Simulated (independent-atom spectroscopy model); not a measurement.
## X-ray reflectivity of MoSe₂ / MgO

Simulated: specular X-ray reflectivity by Parratt recursion with Névot-Croce roughness and Henke factors; no beam divergence or background; θ is the grazing angle of incidence, not 2θ. Photon energy 6930.3 eV; layers from the top.

| layer | density (g/cm³) | thickness (nm) | roughness of its top (nm) |
| --- | --- | --- | --- |
| MoSe₂ | 6.41 | 2.87 | 0.87 |
| MgO | 3.58 | substrate | 0.76 |

```
θ (°)  log₁₀ R
  0.1    -0.01
 0.15    -0.02
  0.2    -0.03
 0.25    -0.04
  0.3    -0.07
 0.35    -0.66
  0.4    -1.02
 0.45    -1.26
  0.5    -1.45
 0.55    -1.63
  0.6    -1.78
 0.65    -1.93
  0.7    -2.07
 0.75    -2.21
  0.8    -2.34
 0.85    -2.48
  0.9    -2.61
 0.95    -2.75
    1    -2.89
 1.05    -3.04
  1.1    -3.18
 1.15    -3.33
  1.2    -3.49
 1.25    -3.65
  1.3    -3.82
 1.35    -4.00
  1.4    -4.18
 1.45    -4.38
  1.5    -4.58
 1.55    -4.79
  1.6    -5.02
 1.65    -5.26
  1.7    -5.52
 1.75    -5.78
  1.8    -6.03
 1.85    -6.23
  1.9    -6.36
 1.95    -6.42
    2    -6.43
 2.05    -6.44
```

The reflectivity stays below one half from 0.35° on. Away from its ends the grid shows no minima deeper than 0.02 in log₁₀ R, and log₁₀ R is -6.4 at 2.05°.
